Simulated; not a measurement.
Crystals of one structure type (rock salt), relaxed and computed with an electronic-structure code at the PBEsol level (PAW).

```
crystal  a (Å)  ΔH_f (eV/atom)  B₀ by P(V) fit (GPa)
-------  -----  --------------  --------------------
ZrC      4.669           -0.92                   236
ZrN      4.552           -1.92                   269
ZrMo     5.421            1.01                   126
ZrRu     5.287            0.10                   154
ZrAg     5.584            0.47                   103
ZrTa     5.575            1.18                   105
ZrIr     5.363           -0.43                   170
```

Typed or built starts, not in the databases checked: ZrMo, rock salt; ZrRu, rock salt; ZrAg, rock salt; ZrTa, rock salt; ZrIr, rock salt. Unstable at this level: ZrMo, rock salt; ZrRu, rock salt; ZrAg, rock salt; ZrTa, rock salt. All cells were relaxed under the symmetry of their starts (and spin orders); stability against distortions was not tested throughout. Rows with no word on spin ran without spin polarisation. Scalar-relativistic: spin–orbit coupling is off unless named, which matters more the heavier the elements.

Potentials: the later of the program's two PAW sets.

Formation energies count from the lowest solids of the elements computed at the same level, not from gases.
